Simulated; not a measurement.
CdO (rock salt, Fm-3m) under volume change, plane-wave PAW HSE06, scaled uniformly.

```tsv
V (Å³/atom)	E − E(relaxed) (meV/atom)	P (GPa)	gap on the k-mesh (eV)
11.853	?	?	?
12.243	23.9	10.37	1.07
12.634	5.7	4.74	0.98
13.025	0.0	-0.01	0.90
13.415	5.1	-4.01	0.82
13.806	?	?	?
14.197	40.6	-10.22	0.67
```

Some entries are withheld; supply them.


- 11.853, E − E(relaxed) (meV/atom): 57.2
- 11.853, P (GPa): 17.06
- 11.853, gap on the k-mesh (eV): 1.15
- 13.806, E − E(relaxed) (meV/atom): 19.0
- 13.806, P (GPa): -7.38
- 13.806, gap on the k-mesh (eV): 0.74

What does a third-order Birch–Murnaghan fit give for V₀, B₀ and B′?

V₀ = 13.02 Å³/atom, B₀ = 145 GPa, B′ = 4.7.

How does the gap respond to pressure near equilibrium?

dE_g/d ln V ≈ -2.7 eV, so dE_g/dP = −(dE_g/d ln V)/B₀ ≈ 18 meV/GPa (for the gap sampled on this mesh).

Symmetry was held in the HSE06 relaxation. The cell had first been relaxed with PBEsol. Scalar-relativistic: spin–orbit coupling is off unless named, which matters more the heavier the elements.

Potentials: the later of the program's two PAW sets.
